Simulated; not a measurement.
## Is this ZnInO3 stable against decomposition?

Method: DFT PBE, scalar-relativistic, plane waves, PAW. All cells share a 420 eV cutoff and Γ-centred k meshes spaced at most about 0.3 Å⁻¹ (about 0.25 or finer for metals, 2π included). Spin is collinear in cells that carry moments; the others ran without spin or lost their moments.

Energies over the elements count from the elements' standard structures at the same level (O₂ as a molecule), with no fitted energy shifts.

These are static total energies at zero pressure. Another magnetic order may lie lower.

The competitors are the elements and 8 reference phases of this chemical system (from databases or known types: In2O3, InO2, Zn3In2O6, Zn5O12, ZnIn2O4, ZnIn3, ZnO, ZnO2), relaxed at the same level; other known phases may be missing.

The candidate was reached from: YScO3 type (P6_3/mmc).

```cif
data_structure
_symmetry_space_group_name_H-M 'P6_3/mmc'
_symmetry_Int_Tables_number 194
_cell_length_a 3.4381
_cell_length_b 3.4381
_cell_length_c 12.0747
_cell_angle_alpha 90.000
_cell_angle_beta 90.000
_cell_angle_gamma 120.000
_cell_volume 123.61
loop_
_atom_site_label
_atom_site_type_symbol
_atom_site_symmetry_multiplicity
_atom_site_Wyckoff_symbol
_atom_site_fract_x
_atom_site_fract_y
_atom_site_fract_z
_atom_site_occupancy
Zn1 Zn 2 c 0.66667 0.33333 0.75000 1
In1 In 2 a 0.00000 0.00000 0.50000 1
O1 O 4 f 0.66667 0.33333 0.58229 1
O2 O 2 b 0.00000 0.00000 0.75000 1
```

Q: Into what would it decompose?

A: Its formation energy is -1.146 eV/atom. The lowest competing mixture at this composition is this:

```csv
phase,space group,source,share of atoms,ΔE_f (eV/atom)
O₂ gas,-,element,0.1000,0.000
In2O3,Ia-3 (No. 206),Materials Project,0.5000,-1.556
ZnO,P6_3mc (No. 186),Materials Project,0.4000,-1.424
```

The mixture lies at -1.348 eV/atom, and the candidate lies 0.20 eV/atom above it. The candidate matches no cell in the subsets of the Crystallography Open Database and the Materials Project at hand. Such a cell could exist only far from equilibrium. It carries parallel moments up to 0.3 μB.
